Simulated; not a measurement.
In DFT-PBEsol with PAW potentials, WC in the rock salt structure (Fm-3m) relaxes to a = 4.346 Å. C has 6 nearest neighbours from 2.17 Å (octahedral). Its formation energy from the elements is 0.21 eV/atom, with no fitted shifts.

Electronic character: metallic (no gap). Gap from PBEsol with spin–orbit coupling: none (metallic).

An equation-of-state fit gives a bulk modulus of 3900 kbar. The relaxed-ion elastic constants in GPa are C11 = 808, C12 = 182, C44 = 123. The elastic constants imply a Debye temperature near 517 K. The highest mode at Γ lies at 416 cm⁻¹.

The first step of the workflow began from a Materials Project structure, measured or hypothetical; the Crystallography Open Database copy checked does not list it. It is not the phase usual at ambient conditions (space group No. 187). Symmetry was held in the PBEsol relaxation; its stability against distortions is not shown here. The run is not spin-polarised. Its formation energy is positive at this level, so the cell may be metastable or incomplete. As this level gives no gap, shear constants depend on the k-mesh and smearing (Fermi–Dirac, 0.1 eV here). As this level gives no gap, phonon frequencies hold no LO–TO term and depend on the k-mesh and smearing (Fermi–Dirac, 0.1 eV here). The references are the lowest solids computed at this level, not always the standard phases. Spin–orbit coupling is left out wherever it is not named.

Potentials: the earlier of the program's two PAW sets. The files were generated under PBE; for other functionals the program regenerates the frozen cores, and for LDA and PBEsol the local potential too.
